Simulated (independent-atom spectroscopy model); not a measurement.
**X-ray reflectivity of B₄C / Ru / ZrO₂ / SrTiO₃**

Calculated: specular X-ray reflectivity by Parratt recursion with Névot-Croce roughness and Henke factors; no beam divergence or background; θ is the grazing angle of incidence, not 2θ. Photon energy 10000 eV; layers from the top.

```tsv
layer	density (g/cm³)	thickness (nm)	roughness of its top (nm)
B₄C	2.45	11.6	0.13
Ru	12.26	9.56	0.38
ZrO₂	5.6	1.66	0.55
SrTiO₃	5.12	substrate	0.55
```

(θ (°), log₁₀ R): (0.080, 0.00), (0.110, 0.00), (0.140, 0.00), (0.170, 0.00), (0.200, -0.01), (0.230, -0.02), (0.260, -0.05), (0.290, -0.10), (0.320, -0.13), (0.350, -0.17), (0.380, -0.26), (0.410, -0.45), (0.440, -0.79), (0.470, -1.32), (0.500, -1.99), (0.530, -2.76), (0.560, -2.36), (0.590, -1.91), (0.620, -1.72), (0.650, -1.70), (0.680, -1.83), (0.710, -2.09), (0.740, -2.47), (0.770, -2.91), (0.800, -3.31), (0.830, -3.61), (0.860, -3.41), (0.890, -2.99), (0.920, -2.74), (0.950, -2.64), (0.980, -2.68), (1.010, -2.85), (1.040, -3.11), (1.070, -3.41), (1.100, -3.60), (1.130, -3.70), (1.160, -3.81), (1.190, -3.83), (1.220, -3.66), (1.250, -3.49), (1.280, -3.43), (1.310, -3.49), (1.340, -3.67), (1.370, -3.90), (1.400, -4.03), (1.430, -4.01), (1.460, -3.99), (1.490, -4.06), (1.520, -4.17), (1.550, -4.22), (1.580, -4.19), (1.610, -4.19), (1.640, -4.30), (1.670, -4.51), (1.700, -4.68), (1.730, -4.57), (1.760, -4.41), (1.790, -4.35), (1.820, -4.40), (1.850, -4.53)

The reflectivity stays below one half from 0.41° on. Away from its ends the grid shows 6 minima deeper than 0.02 in log₁₀ R, and log₁₀ R is -4.5 at 1.85°.
